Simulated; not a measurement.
**AcAs (rocksalt structure): what the numbers say**

The computed numbers are results of r²SCAN, scalar-relativistic (no spin polarisation) in a plane-wave PAW code at 600 eV, 10×10×10 k-mesh, Gaussian smearing of 0.05 eV; PAW files: the program's generated set soft_2.

This is a trial structure made by placing the elements on a prototype's sites, so it needn't be the stable form.

The relaxed structure (symmetry read at 0.01 Å). The structure is cubic, space group Fm-3m (No. 225). Conventional cell: a = 6.442 Å, b = 6.442 Å, c = 6.442 Å, α = 90.00°, β = 90.00°, γ = 90.00°. Around Ac (site symmetry m-3m) lie 6 As at 3.22 Å. As (site symmetry m-3m) has 6 Ac at 3.22 Å as nearest neighbours. (Neighbours are counted to 15 % beyond the shortest distance.)

Results at this level of theory:

- Volume: 33.42 Å³/atom
- Band gap: 0.34 eV
- Smallest direct gap: 0.56 eV
- Bader charges: Ac 1.85; As -1.85 e
- f electrons (orthogonalised atomic orbitals): Ac 0.40
- Bulk modulus (Birch–Murnaghan): 64 GPa
- Pressure derivative B0′: 4.2
- Shear modulus (Hill): 41 GPa
- Young's modulus: 101 GPa
- Poisson's ratio: 0.24
- Elastically stable: yes

Problem. Should it be a metal or an insulator?

Solution. Formal charges Ac³⁺, As³⁻ balance and leave closed shells on every ion, so a band insulator is expected, and the gap is 0.34 eV.

Problem. How ionic is it?

Solution. Bader charges against formal ones: Ac +1.85 (+3), As −1.85 (−3). The cations give up 62 % of the formal charge; Bader charges stay under formal ones because the anions' density reaches into the cations' basins, the more so the higher the formal charge and the softer the anion.

Problem. How stiff is it, in energy terms?

Solution. B0·V0 = 63.8 GPa × 33.42 Å³ = 13.32 eV/atom sets the scale: near the minimum ΔE ≈ ½ B0 V0 x², with x = V/V0 − 1, and a pressure of 0.6 GPa squeezes the volume by about 1 %. At the ends of the curve: x = −4.0 % predicts 10.7 meV/atom and the run gives 11.4; x = +7.0 % predicts 32.6 meV/atom and the run gives 29.0. Compression costs more and expansion less than the parabola says, since the crystal stiffens as it shrinks; B0′ measures that.

Problem. Which Debye temperature follows from the elastic moduli?

Solution. K = 64 GPa and G = 41 GPa (Hill). With a density of 7.500 g/cm³ (mean mass 151.0 u, 33.42 Å³/atom), K = 63.8 and G = 41.1 GPa from the unrounded constants, v_l = √((K + 4G/3)/ρ) = 3980 m/s and v_t = √(G/ρ) = 2340 m/s. The mean [(1/v_l³ + 2/v_t³)/3]^(−1/3) is 2590 m/s, and θ_D = (ħ/k_B)(6π²/V)^(1/3) v_m ≈ 240 K, with V the volume an atom.

No spin–orbit coupling, a notable omission for heavy elements.

Wall times with 2 atoms in the input, where recorded: r2SCAN single point (6 runs), 9.2 to 35 s each; r2SCAN elastic-constant run, 98 s. They ran on 2 threads of Arm Neoverse V1. Launch command: `dft run input.yaml --threads 2 --pin off --max-ram 3072MiB --backend cpu --events-out ev --progress --plain --runs-dir out`. The times give a sense of scale, and aren't a controlled comparison. The hosts were shared with other jobs. The program was a development build.
